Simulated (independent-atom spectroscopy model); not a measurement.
# Simulated characterisation of SmMn₂Si₂

Density 6.432 g/cm³ (from a DFT-relaxed cell); formula mass 316 g/mol; mass fractions Sm 47.5 %, Mn 34.7 %, Si 17.8 %.

**Electron mean free paths.** Calculated: TPP-2M for λ, Dirac partial waves of free atoms for elastic scattering, and the effective attenuation length L = λ(1 − 0.738 ω), ω being the single-scattering albedo. The TPP-2M gap parameter is set to 0, which shortens the paths if the solid is an insulator. Both formulas are extrapolated above 2 keV.

TPP-2M valence count per formula unit: 31; free-electron plasmon energy 22.9 eV.

```tsv
energy (eV)	inelastic λ (nm)	elastic (nm)	transport (nm)	albedo	attenuation length (nm)
100	0.486	0.247	0.730	0.400	0.343
300	0.798	0.424	1.52	0.344	0.596
316	0.824	0.436	1.60	0.339	0.618
500	1.11	0.560	2.47	0.311	0.858
700	1.41	0.675	3.56	0.284	1.12
2000	3.14	1.26	13.4	0.190	2.70
9440	11.3	3.61	132	0.078	10.6
10000	11.8	3.76	145	0.076	11.2
```

**X-ray fluorescence.** Simulated primary fluorescence of a thick homogeneous sample (Sherman equation, xraylib cascade cross sections); no secondary enhancement or detector response. Only a fixed set of main lines is modelled (Kα, Kβ; from Sc Lℓ, Lη, Lα, Lβ1-4,6,15, Lγ1-3; from Gd Mα and Mβ, which are rough), and Siegbahn partners within 80 eV are merged at their weighted mean. Lines under 1 keV or 0.3 % are left out.

Conditions: 17.479 keV photons, incidence 45°, take-off 45° from the surface.

```
energy (keV)  assignment  relative intensity  depth (μm)
       4.993       Sm Lℓ                 1.3         3.8
       5.589       Sm Lη                0.65         4.9
       5.633    Sm Lα1,2                42.3         5.0
       5.895    Mn Kα1,2               100.0         5.5
       6.196      Sm Lβ4                 5.7         6.1
       6.206      Sm Lβ1                31.2         6.1
       6.317      Sm Lβ3                 8.6         6.4
       6.370      Sm Lβ6                0.51         6.5
       6.490    Mn Kβ1,3                16.3         6.7
       6.587   Sm Lβ2,15                 5.3         3.7
       7.183      Sm Lγ1                 2.7         3.1
       7.482    Sm Lγ2,3                 1.6         2.9
```

The depth is the 1/e sampling depth of each line in this geometry.

**X-ray optical constants.** Calculated from Henke scattering factors for independent atoms, n = 1 − δ + iβ; rough below about 100 eV and near edges. The attenuation length counts photoabsorption alone, and no critical angle is given where β exceeds 0.3 δ.

| hν (eV) | δ | β | attenuation length (μm) | critical angle (°) |
| --- | --- | --- | --- | --- |
| 91.84 | 3.094e-02 | 1.751e-02 | 0.0614 | – |
| 183.3 | 1.721e-02 | 1.199e-02 | 0.0449 | – |
| 277 | 8.555e-03 | 3.900e-03 | 0.0913 | – |
| 929.7 | 9.320e-04 | 3.297e-04 | 0.322 | – |
| 1200 | 5.855e-04 | 2.882e-04 | 0.285 | – |
| 2220 | 2.247e-04 | 5.668e-05 | 0.784 | 1.21 |
| 6403.8 | 2.541e-05 | 1.290e-06 | 11.9 | 0.408 |
| 8880 | 1.470e-05 | 1.793e-06 | 6.20 | 0.311 |
| 9330 | 1.342e-05 | 1.502e-06 | 7.04 | 0.297 |

The total electron density is 1.71 per Å³.

**Photoelectron survey.** Peak areas are calculated for a homogeneous solid (computed cross sections, dipole angular factors, TPP-2M paths, tabulated binding energies of the elements, no chemical shifts). The TPP-2M gap parameter is set to 0, which shortens the paths if the solid is an insulator. Listed are full shells bound by more than 14 eV, with kinetic energy above 150 eV and area above 1 % of the strongest (a doublet is listed only if both partners pass the cuts on binding and kinetic energy, and then whole if its stronger partner passes 1 %); Auger lines and the 2s levels of N, O and F are left out, and shallow levels are bands in real solids.

Conditions: photon energy 1486.7 eV, 54.7° between source and analyser.

```
binding energy (eV)  assignment  relative intensity
               21.3       Sm 5p                 4.7
               37.4       Sm 5s                 1.6
               47.2       Mn 3p                17.4
               82.3       Mn 3s                 8.2
               99.2    Si 2p3/2                 6.5
               99.8    Si 2p1/2                 3.3
              129.0       Sm 4d                53.9
              149.7       Si 2s                11.2
              247.4    Sm 4p3/2                19.8
              265.6    Sm 4p1/2                 9.1
              347.2       Sm 4s                 7.5
              638.7    Mn 2p3/2                73.7
              649.9    Mn 2p1/2                37.8
              769.1       Mn 2s                31.3
             1083.4    Sm 3d5/2               100.0
             1110.9    Sm 3d3/2                66.1
```
